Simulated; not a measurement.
**Al2Ru: a jump of Zr**

Method: DFT PBE, scalar-relativistic, plane waves, PAW. Run with 420 eV cutoff, 4×4×3 k-mesh, shifted by half a step, Gaussian smearing of 0.10 eV, no spin polarisation.

In a supercell of 21 host sites, Zr trades places with a neighbouring Ru vacancy, moving 3.78 Å between the relaxed ends. Climbing-image nudged elastic band at fixed cell with images 0 (start) to 6 (end), the path measured over all atoms, converged to 0.05 eV/Å; the order of the saddle wasn't checked, and the small cell leaves errors of about a tenth of an eV.

Start:

```yaml
crystal:
  lattice:
    - [-4.72457, 1.57486, 4.23724]
    - [-4.72457, 1.57486, -4.23724]
    - [-3.14971, -6.29943, 0.00000]
  atoms:
    - { symbol: Al, position: [0.80081, 0.48397, 0.56929] }
    - { symbol: Al, position: [0.51458, 0.20493, 0.38961] }
    - { symbol: Al, position: [0.23963, 0.91995, 0.28125] }
    - { symbol: Al, position: [0.93532, 0.64479, 0.14397] }
    - { symbol: Al, position: [0.65729, 0.33923, 0.99149] }
    - { symbol: Al, position: [0.38043, 0.07311, 0.92251] }
    - { symbol: Al, position: [0.08158, 0.72504, 0.70378] }
    - { symbol: Al, position: [0.07311, 0.38043, 0.92251] }
    - { symbol: Al, position: [0.72504, 0.08158, 0.70378] }
    - { symbol: Al, position: [0.48397, 0.80081, 0.56929] }
    - { symbol: Al, position: [0.20493, 0.51458, 0.38961] }
    - { symbol: Al, position: [0.91995, 0.23963, 0.28125] }
    - { symbol: Al, position: [0.64479, 0.93532, 0.14397] }
    - { symbol: Al, position: [0.33923, 0.65729, 0.99149] }
    - { symbol: Zr, position: [0.14081, 0.14081, 0.61941] }
    - { symbol: Ru, position: [0.86430, 0.86430, 0.42191] }
    - { symbol: Ru, position: [0.57375, 0.57375, 0.27769] }
    - { symbol: Ru, position: [0.00146, 0.00146, 0.97912] }
    - { symbol: Ru, position: [0.71207, 0.71207, 0.85431] }
    - { symbol: Ru, position: [0.42125, 0.42125, 0.70092] }
```

Atom 15 jumps to (-3.018, 0.309, 0.000) Å.

Give the energy along the band and the structure at its top.

| image | path (Å) | E − E(0) (eV) | Zr x (Å) | Zr y (Å) | Zr z (Å) | force on Zr (eV/Å) |
| --- | --- | --- | --- | --- | --- | --- |
| 0 | 0.00 | 0.000 | -3.281 | -3.458 | 0.000 | 0.01 |
| 1 | 0.95 | 0.704 | -3.253 | -3.075 | 0.000 | 0.65 |
| 2 | 1.90 | 1.844 | -3.173 | -2.457 | 0.000 | 1.45 |
| 3 | 2.85 | 2.671 | -3.150 | -1.575 | 0.000 | 0.00 |
| 4 | 3.80 | 1.844 | -3.126 | -0.693 | 0.000 | 1.45 |
| 5 | 4.75 | 0.704 | -3.046 | -0.074 | 0.000 | 0.65 |
| 6 | 5.70 | 0.000 | -3.018 | 0.309 | 0.000 | 0.01 |

Barrier 2.67 eV. Image 3:
```yaml
crystal:
  lattice:
    - [-4.72457, 1.57486, 4.23724]
    - [-4.72457, 1.57486, -4.23724]
    - [-3.14971, -6.29943, 0.00000]
  atoms:
    - { symbol: Al, position: [0.80738, 0.49223, 0.55505] }
    - { symbol: Al, position: [0.56918, 0.18581, 0.47084] }
    - { symbol: Al, position: [0.24276, 0.85939, 0.24344] }
    - { symbol: Al, position: [0.93634, 0.62119, 0.15924] }
    - { symbol: Al, position: [0.62741, 0.33398, 0.98812] }
    - { symbol: Al, position: [0.37274, 0.05583, 0.85714] }
    - { symbol: Al, position: [0.09459, 0.80116, 0.72617] }
    - { symbol: Al, position: [0.05583, 0.37274, 0.85714] }
    - { symbol: Al, position: [0.80116, 0.09459, 0.72617] }
    - { symbol: Al, position: [0.49223, 0.80738, 0.55505] }
    - { symbol: Al, position: [0.18581, 0.56918, 0.47084] }
    - { symbol: Al, position: [0.85939, 0.24276, 0.24344] }
    - { symbol: Al, position: [0.62119, 0.93634, 0.15924] }
    - { symbol: Al, position: [0.33398, 0.62741, 0.98812] }
    - { symbol: Zr, position: [0.21429, 0.21429, 0.35714] }
    - { symbol: Ru, position: [0.87413, 0.87413, 0.43811] }
    - { symbol: Ru, position: [0.55444, 0.55444, 0.27617] }
    - { symbol: Ru, position: [0.99320, 0.99320, 0.01128] }
    - { symbol: Ru, position: [0.71429, 0.71429, 0.85714] }
    - { symbol: Ru, position: [0.43537, 0.43537, 0.70300] }
```

Cost: 1 run of about 20 core-minutes, on Intel Xeon 6975P-C (Granite Rapids) (shared hosts).